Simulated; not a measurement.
Input file for the program:

Input:
```yaml
crystal:
  lattice:
    - [4.0851960777, 0.0, 0.0]
    - [0.0, 4.0851960777, 0.0]
    - [0.0, 0.0, 6.9132686753]
  atoms:
    - { symbol: Sr, position: [0.0, 0.5, 0.7986838685] }
    - { symbol: Sr, position: [0.5, 0.0, 0.2013161315] }
    - { symbol: Cl, position: [0.5, 0.0, 0.6436239331] }
    - { symbol: Cl, position: [0.0, 0.5, 0.3563760669] }
    - { symbol: F, position: [0.5, 0.5, 0.0] }
    - { symbol: F, position: [0.0, 0.0, 0.0] }
kpoints:
  mp_grid: { grid: [7, 7, 4] }
  band_path:
    path:
      - [[0.0, 0.0, 0.0], [0.0, 0.5, 0.0], [0.5, 0.5, 0.0], [0.0, 0.0, 0.0], [0.0, 0.0, 0.5], [0.0, 0.5, 0.5], [0.5, 0.5, 0.5], [0.0, 0.0, 0.5]]  # Γ-X-M-Γ-Z-R-A-Z
      - [[0.0, 0.5, 0.0], [0.0, 0.5, 0.5]]  # X-R
      - [[0.5, 0.5, 0.0], [0.5, 0.5, 0.5]]  # M-A
      - [VBM, CBM]
    npoints: 12
basis: { xc_grid: 2 }
hamiltonian:
  xc: pbesol
  pseudopotentials: { kind: paw }
scf:
  n_extra_bands: 12
  convergence: { dr2_threshold: 0.0000000001 }
  occupations: { method: fixed }
checkpoint: { write: static.run }
output:
  forces: true
  stress: true
  eigenvalues: true
  cutoff_correction: 700 eV
  dos:
    e_range: [-15.0, 12.0]
    de: 0.05
    nscf_kmesh: { grid: [10, 10, 6] }
    projected: { site_lists: { cell: [Cl, F, Sr] } }
```

Output (shortened):

```
Pseudopotential: Sr, paw, valence charge 10
Pseudopotential: Cl, paw, valence charge 7
Pseudopotential: F, paw, valence charge 7
Functional definition: PBEsol
Crystal: 6 atoms, lattice volume = 115.374 Å³
Basis set: ecut = 420 eV, 2287 PW (Γ), exchange–correlation on 60×60×96 points (8 copies of the dense FFT grid, shifted against one another)
Bands: 36, of which v1, the nominal top of the filled ones, is band 24 counted from 1 (23 counted from 0)
Symmetry: 16 space group operations
Space group: P4/nmm (ITA 129), of the structure as read, at distance tolerance 4.9e-5 Å
k-points: 30 of 196
SCF iter   1: F=—  HF=-10721.053910 eV  |F-HF|=—  |Δ(HF+E_count)|=         —  Δρ=9.79e-3  dr2=8.34e-2  ethr=1.77e-3  ⟨swp⟩=5.7  Hψ=5281  notcnv=0  defer=266
preconditioner: auto → Resta (q_TF=auto, 2.357 Å⁻¹)
SCF iter   2: F=—  HF=-10721.031588 eV  |F-HF|=—  |Δ(HF+E_count)|=   2.23e-2  Δρ=2.65e-3  dr2=5.66e-3  ethr=1.74e-4  ⟨swp⟩=2.1  Hψ=2047  notcnv=0  defer=297
SCF iter   3: F=—  HF=-10721.030606 eV  |F-HF|=—  |Δ(HF+E_count)|=   9.81e-4  Δρ=9.24e-4  dr2=9.79e-4  ethr=1.18e-5  ⟨swp⟩=2.2  Hψ=1526  notcnv=0  defer=299
SCF iter   4: F=—  HF=-10721.030657 eV  |F-HF|=—  |Δ(HF+E_count)|=   5.11e-5  Δρ=3.89e-4  dr2=1.92e-4  ethr=2.04e-6  ⟨swp⟩=1.2  Hψ=999  notcnv=0  defer=298
SCF iter   5: F=—  HF=-10721.030682 eV  |F-HF|=—  |Δ(HF+E_count)|=   2.46e-5  Δρ=6.98e-5  dr2=7.06e-6  ethr=4.01e-7  ⟨swp⟩=2.2  Hψ=1189  notcnv=0  defer=229
SCF iter   6: F=—  HF=-10721.030650 eV  |F-HF|=—  |Δ(HF+E_count)|=   3.15e-5  Δρ=8.52e-6  dr2=7.35e-8  ethr=1.47e-8  ⟨swp⟩=2.0  Hψ=1353  notcnv=0  defer=171
SCF iter   7: F=—  HF=-10721.030643 eV  |F-HF|=—  |Δ(HF+E_count)|=   7.14e-6  Δρ=1.80e-6  dr2=4.62e-9  ethr=1.53e-10  ⟨swp⟩=2.2  Hψ=1568  notcnv=0  defer=156
SCF iter   8: F=—  HF=-10721.030643 eV  |F-HF|=—  |Δ(HF+E_count)|=   5.19e-9  Δρ=4.57e-7  dr2=2.65e-10  ethr=9.62e-12  ⟨swp⟩=2.1  Hψ=1584  notcnv=0  defer=156
SCF iter   9: F=-10721.030643 eV  HF=-10721.030643 eV  |F-HF|=0.00e0  |Δ(HF+E_count)|=  1.20e-10  Δρ=9.15e-8  dr2=8.00e-12  ethr=1.00e-12  ⟨swp⟩=14.2  Hψ=7164  notcnv=0
SCF 1 converged in 9 iterations: F = -10721.030643 eV  dr2 = 8.00e-12
NSCF: frozen V_eff on 40 k-points
NSCF: frozen V_eff on 40 k-points
NSCF: frozen V_eff on 40 k-points
NSCF: frozen V_eff on 20 k-points
NSCF: frozen V_eff on 5 k-points
NSCF: frozen V_eff on 5 k-points
NSCF: frozen V_eff on 5 k-points
NSCF: frozen V_eff on 5 k-points
NSCF: frozen V_eff on 5 k-points
NSCF: frozen V_eff on 124 k-points
NSCF: frozen V_eff on 84 k-points
SCF converged after 9 iterations
Free energy (F): -10721.030643 eV
Harris-Foulkes:  -10721.030643 eV  (|F-HF|=0.00e0)
Internal energy: -10721.030643 eV  (E = F + TS)
E sigma→0 (E₀):  -10721.030643 eV
Estimated correction to a cutoff of 700 eV: -0.012368 eV
Fermi energy:    4.752769 eV
--- Per-component energies (eV) ---
  E_band       = -234.907888
  E_kinetic    = 1228.276460
  E_local      = -3042.740882  (includes V_loc(G=0)·N_el)
  E_nonlocal   = 612.312560
  E_hartree    = 975.051223
  E_xc         = -715.834241
  E_vxc        = -773.030575  (∫ρ·V_xc dr)
  E_paw        = -6960.092367  (= ΣΔE_a)
  E_vpaw       = -209.832157  (= ΣTr[D̂ρ^β])
  E_aug_tail   = 0.004279  (compensation charges beyond the density's cutoff)
  E_ewald      = -2818.518119
  E_core_change = 0.510444  (= ΣΔE_core)
  E_smearing   =  0.000000  (= −TS)
  E_closure    =  0.000000  (closes the sum)
  Σ components = -10721.030643   (vs F -10721.030643, Δ=0.00e0)
  [band-id]    e_kinetic+e_local+e_nonlocal+2·e_hartree+e_vxc+e_vpaw+e_augmentation_tail = -234.907869   (vs E_band -234.907888, Δ=1.84e-5)
--- Forces (eV/Å), atoms counted from 1 ---
  atom   1  Sr     0.00000000     0.00000000     0.00048769
  atom   2  Sr     0.00000000     0.00000000    -0.00048769
  atom   3  Cl     0.00000000     0.00000000    -0.00066596
  atom   4  Cl     0.00000000     0.00000000     0.00066596
  atom   5  F      0.00000000     0.00000000     0.00000000
  atom   6  F      0.00000000     0.00000000     0.00000000
  max |Σ_I F_I| component: 0.00e0 eV/Å
--- Stress (GPa, compression-positive) ---
       -0.001156       0.000000       0.000000
        0.000000      -0.001156       0.000000
        0.000000       0.000000      -0.013027
  P = ⅓ Tr σ = -0.0051 GPa (-0.051 kbar)
--- Band table (eV; the first three rows and the last of 30) ---
  k-point 0: bands = ["-26.9339", "-26.8812", "-16.1573", "-15.7514", "-9.1024", "-9.0272", "-9.0272", "-8.9161", "-8.8847", "-8.8847", "-7.6374", "-7.5432", "1.7512", "1.8709", "1.8709", "2.1513", "2.9538", "2.9538", "3.3182", "3.7624", "3.7624", "4.7394", …
  k-point 1: bands = ["-26.9330", "-26.8821", "-16.1574", "-15.7513", "-9.1977", "-9.0233", "-9.0233", "-8.8887", "-8.8887", "-8.8046", "-7.6562", "-7.5322", "1.6971", "1.8720", "1.8720", "2.1487", "2.9106", "2.9106", "3.4666", "3.8415", "3.8415", "4.4850", …
  k-point 2: bands = ["-26.9321", "-26.8830", "-16.1576", "-15.7513", "-9.2562", "-9.0191", "-9.0191", "-8.8930", "-8.8930", "-8.7291", "-7.6753", "-7.5218", "1.6442", "1.8728", "1.8728", "2.1464", "2.8724", "2.8724", "3.7415", "3.9203", "3.9203", "4.1110", …
  k-point 29: bands = ["-26.8768", "-26.8744", "-16.0861", "-16.0666", "-9.1894", "-9.0878", "-9.0704", "-9.0221", "-8.7839", "-8.7589", "-7.5728", "-7.5581", "1.4519", "1.5432", "2.4421", "2.4449", "2.9647", "2.9717", "3.0604", "3.0977", "4.0897", "4.1581", …
```

Cost: roughly 50 core-seconds on shared cores.

The first step of the workflow began from a Materials Project structure, measured or hypothetical; the Crystallography Open Database files this formula in space group No. 129, but the cells were not matched. Whether it is the stable phase at ambient conditions was not checked. Symmetry was held in the PBEsol relaxation; whether a distortion lowers the energy is not shown. Spin–orbit coupling is left out wherever it is not named.

Potentials: the later of the program's two PAW sets.

The program is a plane-wave DFT code.
